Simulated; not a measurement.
A starting guess for RuC:

```
CELL_PARAMETERS angstrom
      4.05870     0.00000     0.00000
      0.00000     4.05870     0.00000
      0.00000     0.00000     4.05870
ATOMIC_POSITIONS crystal
  Ru 0.00000 0.50000 0.50000
  Ru 0.50000 0.00000 0.50000
  Ru 0.50000 0.50000 0.00000
  C  0.50000 0.00000 0.00000
  C  0.00000 0.50000 0.00000
  C  0.00000 0.00000 0.50000
```

**Question.** What pressure does the unnamed program at the PBE level (PAW) find here?

**Answer.** 3.0 GPa.

**Question.** Cell and atoms are relaxed under the start's symmetry. What changes?

**Answer.** The volume grows by 1.0 % and the energy changes by -1 meV/atom; space group Pm-3m. Structure at the end of this first relaxation, on a coarse k-mesh:
```
CELL_PARAMETERS angstrom
      4.07251     0.00000     0.00000
      0.00000     4.07251     0.00000
      0.00000     0.00000     4.07251
ATOMIC_POSITIONS crystal
  Ru 0.00000 0.50000 0.50000
  Ru 0.50000 0.00000 0.50000
  Ru 0.50000 0.50000 0.00000
  C  0.50000 0.00000 0.00000
  C  0.00000 0.50000 0.00000
  C  0.00000 0.00000 0.50000
```

The cell is hypothetical, with Ru and C put on the sites of the NbO structure type; neither database checked (COD, Materials Project) lists it. Its standing as an ambient phase is unchecked. Symmetry was held in the PBE relaxation; its stability against distortions is not shown here. The run is not spin-polarised. Its formation energy is positive at this level, so the cell is unstable against decomposition into the elements.

Potentials: the earlier of the program's two PAW sets.
